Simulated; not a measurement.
Ag2O in space group Pn-3m (No. 224; Ag on 4c, O on 2a) under volume change, plane-wave PAW r²SCAN, scaled uniformly.

```
V (Å³/atom)  E − E(relaxed) (meV/atom)  P (GPa)  gap on the k-mesh (eV)
-----------  -------------------------  -------  ----------------------
16.322                            45.6     9.94                    0.40
16.860                            19.0     6.01                    0.34
17.398                             4.5     2.73                    0.29
17.936                             0.0     0.01                    0.24
18.474                             3.9    -2.26                    0.20
19.013                            14.8    -4.15                    0.17
19.551                            31.4    -5.72                    0.13
```

Task: What does a third-order Birch–Murnaghan fit give for V₀, B₀ and B′?

Result: V₀ = 17.94 Å³/atom, B₀ = 82.7 GPa, B′ = 5.1.

The cell was relaxed with r²SCAN under the symmetry of its start; of distortions, only those at the zone centre were tested. The run is not spin-polarised. Scalar-relativistic: spin–orbit coupling is off unless named, which matters more the heavier the elements.

Potentials: the later of the program's two PAW sets.
